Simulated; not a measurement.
## BiF3-type RaAl₃

The computed numbers are results of PBEsol, scalar-relativistic (no spin polarisation) in a plane-wave PAW code at 600 eV, Γ-centred 8×8×8 mesh, 0.05 eV Gaussian smearing; PAW files: the program's generated set soft_2.

```
Ra Al
1.0
     0.00000    3.68484    3.68484
     3.68484    0.00000    3.68484
     3.68484    3.68484    0.00000
Ra Al
1 3
Direct
  0.00000 0.00000 0.00000
  0.50000 0.50000 0.50000
  0.25000 0.25000 0.25000
  0.75000 0.75000 0.75000
```

The cell came from substitution into a structure type; no database entry of this phase was matched, which doesn't show that none exists.

The cell above was scaled in volume, its shape and atoms being fixed by the lattice's symmetry. Energies are counted from the cell above.

The cell is relaxed to zero pressure at this level.

```json
{"V (Å³/atom)": "24.02", "ΔE (meV/atom)": "5.6", "P (GPa)": "1.8"}
{"V (Å³/atom)": "24.52", "ΔE (meV/atom)": "1.4", "P (GPa)": "0.9"}
{"V (Å³/atom)": "25.02", "ΔE (meV/atom)": "0.0", "P (GPa)": "0.0"}
{"V (Å³/atom)": "25.52", "ΔE (meV/atom)": "1.2", "P (GPa)": "-0.8"}
{"V (Å³/atom)": "26.02", "ΔE (meV/atom)": "4.6", "P (GPa)": "-1.4"}
```

Task: What do the points give for the equilibrium volume, the bulk modulus and its pressure derivative (third-order Birch–Murnaghan)?

Result: V0 = 25.03 Å³/atom, B0 = 41 GPa, B0′ = 4.0.

B0·V0 = 40.8 GPa × 25.03 Å³ = 6.38 eV/atom sets the scale: near the minimum ΔE ≈ ½ B0 V0 x², with x = V/V0 − 1, and a pressure of 0.4 GPa squeezes the volume by about 1 %. At the ends of the curve: x = −4.1 % predicts 5.2 meV/atom and the run gives 5.6; x = +3.9 % predicts 5.0 meV/atom and the run gives 4.6. The curve is steeper than the parabola on the compressed side and flatter on the expanded side: the bulk modulus rises with pressure.

For elements this heavy, spin–orbit coupling would shift levels and gaps; it isn't included here. The run is a metal.

Run times: 5 of the runs behind this (PBEsol single point; inputs of 4 atoms) took 3.3 to 9.9 s of wall time each (median 3.6 s), on 4 threads (processor not recorded). The program was a development build.
